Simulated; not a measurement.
Consider the following.

MgBr2:
```
MgBr2
1.0
    3.88320     0.00000     0.00000
   -1.94160     3.36295     0.00000
    0.00000     0.00000     7.26981
Mg Br
1 2
Direct
  0.00000   0.00000   0.00000
  0.33333   0.66667   0.20730
  0.66667   0.33333   0.79270
```

This is the PBE-relaxed structure. Cartesian axes are those of the cell as given.

Question: All from PBE in a plane-wave PAW code, unless another level is named. Give the band gap.

Answer: 4.47 eV (direct).

Question: Predict the formation energy from the elements (no fitted shifts).

Answer: -1.51 eV/atom.

Question: What about the electron effective mass?

Answer: 0.30, 0.30, 0.45 mₑ (principal values).

Question: Give the hole effective mass, band 2 of 2 at the edge.

Answer: 0.39 along x, 27 along z (mₑ).

Space group P-3m1 (CdI2 type). The workflow started from an entry of the Crystallography Open Database (COD). Whether it is the stable phase at ambient conditions was not checked. The PBE relaxation kept the symmetry of its start; its stability against distortions is not shown here. The volume lies over 15 % above that of the usual cell of this phase: another minimum, or an error of the functional. A crystal of weakly bound layers computed without a dispersion correction: the cell and the soft elastic constants depend strongly on that. The references are the lowest solids computed at this level, not always the standard phases. Spin–orbit coupling is left out wherever it is not named.

Potentials: the later of the program's two PAW sets.
